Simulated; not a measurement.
## Is this Ta2Ge5Mo stable against decomposition?

Computed with DFT PBE, scalar-relativistic, plane waves, PAW. All cells share a 420 eV cutoff and Γ-centred k meshes spaced about 0.3 Å⁻¹ or finer (0.25 for metals, 2π included). No spin polarisation.

Formation energies are uncorrected and refer to the elements' standard structures at the same level.

All energies are static (0 K, no zero-point motion). Spin–orbit coupling, which can matter for Ta, is left out.

The competitors are the elements and 7 reference phases of this chemical system (from databases or known types: Ge2Mo, Ge3Mo5, GeMo3, Ta3Ge, Ta5Ge3, TaGe2, TaMo), relaxed at the same level; other known phases may be missing.

The candidate was reached from: a cell proposed by chemical analogy.

```cif
data_structure
_symmetry_space_group_name_H-M 'P4/mmm'
_symmetry_Int_Tables_number 123
_cell_length_a 3.3500
_cell_length_b 3.3500
_cell_length_c 11.5418
_cell_angle_alpha 90.000
_cell_angle_beta 90.000
_cell_angle_gamma 90.000
_cell_volume 129.53
loop_
_atom_site_label
_atom_site_type_symbol
_atom_site_symmetry_multiplicity
_atom_site_Wyckoff_symbol
_atom_site_fract_x
_atom_site_fract_y
_atom_site_fract_z
_atom_site_occupancy
Ta1 Ta 2 h 0.50000 0.50000 0.36871 1
Ge1 Ge 2 g 0.00000 0.00000 0.24568 1
Ge2 Ge 2 h 0.50000 0.50000 0.88306 1
Ge3 Ge 1 b 0.00000 0.00000 0.50000 1
Mo1 Mo 1 a 0.00000 0.00000 0.00000 1
```

Q: Into what would it decompose?

A: Its formation energy is -0.083 eV/atom. The lowest competing mixture at this composition is this:

| phase | space group | source | share of atoms | ΔE_f (eV/atom) |
| --- | --- | --- | --- | --- |
| Ge2Mo | Pnma (No. 62) | COD | 0.3750 | -0.162 |
| TaGe2 | P6_222 (No. 180) | COD | 0.4821 | -0.223 |
| Ta5Ge3 | I4/mcm (No. 140) | Materials Project | 0.1429 | -0.365 |

The mixture lies at -0.220 eV/atom, and the candidate lies 137 meV/atom above it. The candidate matches no cell in the subsets of the Crystallography Open Database and the Materials Project at hand. It is metastable at best. Phonons aren't part of this comparison.
